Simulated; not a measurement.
One crystal and one scan (scan of one atom of the cell) at two levels, PBE (plane waves to 420 eV, PAW, scalar-relativistic) and PBEsol (plane waves to 420 eV, PAW, scalar-relativistic), each from its own relaxed cell and on its own mesh.

The crystal is CrCuO$_{2}$ (delafossite type, space group R-3m); one Cu atom of a 4-atom cell moves by s towards the nearest neighbour, with its periodic images.

The energy includes the smearing's −TS. CrCuO2 is run spin-polarised and with no Hubbard U. CrCuO2 was relaxed with its symmetry unable to fall. Relaxed CrCuO2 ends ferromagnetic. Other magnetic orders were not checked, so this need not be the ground state. (PBE) Relaxed CrCuO2 ends ferromagnetic. (PBEsol) Left out: 2 of 11 points, with atoms too close for the PAW data. (PBEsol) Relaxed CrCuO2 ends ferromagnetic.

```
quantity                                                          run 1  run 2
----------------------------------------------------------------  -----  -----
Lattice constant a (Å)                                            3.013  2.964
Lattice constant c (Å)                                            17.11  16.92
Relaxed volume (Å³/atom)                                          11.21  10.73
Force constant k = d²E/ds² at s = 0 (finite differences) (eV/Å²)  23.76  26.42
```

Task: Which run is which level?

Result: Run 1 is PBE, run 2 is PBEsol. PBE gives the higher value for: lattice constant a; lattice constant c; relaxed volume. PBE gives the lower value for: force constant k = d²E/ds² at s = 0. Both give the same shape of the curve: a single well with its minimum at or next to zero displacement. Neither level is exact: the differences show how much the result hangs on the functional.

(A displaced cell: forces are minus the slopes of the energy, force constants its curvatures, and phonons follow from these.)
